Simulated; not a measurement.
A: InP (zinc blende), a = b = c = 5.907 Å, α = β = γ = 90.00°
B: AgCl (rock salt), a = b = c = 5.545 Å, α = β = γ = 90.00°
C: BP (zinc blende), a = 4.5366 Å, b = 4.5366 Å, c = 4.5366 Å, α = 90.00°, β = 90.00°, γ = 90.00°
D: KBr (rock salt), a = 6.608 Å, b = 6.608 Å, c = 6.608 Å, α = 90.00°, β = 90.00°, γ = 90.00°
E: NaNbO₃ (cubic perovskite), a = 3.9484 Å, b = 3.9484 Å, c = 3.9484 Å, α = 90.00°, β = 90.00°, γ = 90.00°

Scan: energy against volume (even scaling of the relaxed cell, symmetry kept). One method and one kind of scan serve all of them; meshes and ranges differ. All were relaxed with their symmetry unable to fall. NaNbO3 is run without spin polarisation. The relaxation of AgCl began in P2_1/m and ended in this group. This is a high-temperature form of NaNbO3.

Task: Put the candidates in order of bulk modulus (fitted), highest first, for r2SCAN (plane waves to 500 eV, PAW, scalar-relativistic).

Result: E (199 GPa), C (169 GPa), A (68.0 GPa), B (50.5 GPa), D (15.9 GPa)

(Under strain, the slope of the energy per volume gives the stress and its curvature an elastic modulus.)
